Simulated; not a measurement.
Crystals of one structure type (zinc blende) and one family of elements, relaxed and computed with plane-wave PAW PBEsol.

```csv
crystal,K_Hill (GPa),G_Hill (GPa)
GaAs,69.5,43.3
AlAs,72.3,?
GaP,85.0,53.1
BP,169,163
```

**Question.** Fit a straight line to ln G against ln K and predict the withheld value.

**Answer.** Least squares on the 3 shown rows: ln G = 1.53 × ln K + (-2.767), with a scatter of 4 %. For AlAs this gives 43.9. The run itself gave 39.6, further off than the scatter of the fitted rows. But a line through only three points leaves one degree of freedom, so that scatter understates the uncertainty of a prediction, and the miss alone doesn't show that AlAs is an exception.

All cells were relaxed under the symmetry of their starts (and spin orders); stability against distortions was not tested throughout. Spin–orbit coupling is left out wherever it is not named.

Potentials: the later of the program's two PAW sets.
